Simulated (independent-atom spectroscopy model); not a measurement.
Line intensities are computed for a thin foil, without absorption or detector efficiency. Only a fixed set of main lines is modelled (Kα, Kβ; from Sc Lℓ, Lη, Lα, Lβ1-4,6,15, Lγ1-3; from Gd Mα and Mβ, which are rough), and Siegbahn partners within 80 eV are merged at their weighted mean. Lines under 0.5 % are left out. Conditions: 100 keV beam, spectrum up to 40 keV.

Q: Which composition gives this spectrum?

| energy (keV) | relative intensity |
| --- | --- |
| 1.037 | 4.9 |
| 1.068 | 1.9 |
| 1.188 | 100.0 |
| 1.219 | 42.3 |
| 1.291 | 5.5 |
| 2.503 | 3.7 |
| 2.660 | 1.1 |
| 2.838 | 99.5 |
| 2.990 | 36.9 |
| 3.062 | 8.5 |
| 3.087 | 0.69 |
| 3.172 | 8.1 |
| 3.329 | 3.1 |
| 3.553 | 1.5 |
| 4.121 | 1.7 |
| 4.529 | 0.52 |
| 4.649 | 42.6 |
| 5.042 | 18.7 |
| 5.062 | 2.9 |
| 5.143 | 4.4 |
| 5.384 | 7.0 |
| 5.792 | 3.1 |
| 6.069 | 1.7 |
| 9.876 | 71.3 |
| 10.980 | 10.2 |
| 21.020 | 9.1 |
| 21.177 | 17.2 |
| 23.809 | 4.6 |
| 24.299 | 0.78 |
| 33.034 | 1.8 |
| 33.442 | 3.3 |
| 37.801 | 0.64 |

In this model the signal per atom, relative to the largest, is 1.00 for the peak at 1.188, 0.995 for the peak at 2.838, 0.851 for the peak at 4.649.

A. LaGe₂Pd₂
B. LaGePd
C. La₂Ge₃Pd₃
D. La₃Ge₄Pd₄

A: A. Assignments: 1.037 Ge Lℓ, 1.068 Ge Lη, 1.188 Ge Lα1,2, 1.219 Ge Lβ1, 1.291 Ge Lβ3,4, 2.503 Pd Lℓ, 2.660 Pd Lη, 2.838 Pd Lα1,2, 2.990 Pd Lβ1, 3.062 Pd Lβ3,4, 3.087 Pd Lβ6, 3.172 Pd Lβ2,15, 3.329 Pd Lγ1, 3.553 Pd Lγ2,3, 4.121 La Lℓ, 4.529 La Lη, 4.649 La Lα1,2, 5.042 La Lβ1, 5.062 La Lβ4, 5.143 La Lβ3, 5.384 La Lβ2,15, 5.792 La Lγ1, 6.069 La Lγ2,3, 9.876 Ge Kα1,2, 10.980 Ge Kβ1,3, 21.020 Pd Kα2, 21.177 Pd Kα1, 23.809 Pd Kβ1,3, 24.299 Pd Kβ2, 33.034 La Kα2, 33.442 La Kα1, 37.801 La Kβ1. Intensity over signal per atom gives Ge 100.0/1.00 ≈ 100, Pd 99.5/0.995 ≈ 100, La 42.6/0.851 ≈ 50, in the ratio 2 : 2 : 1.
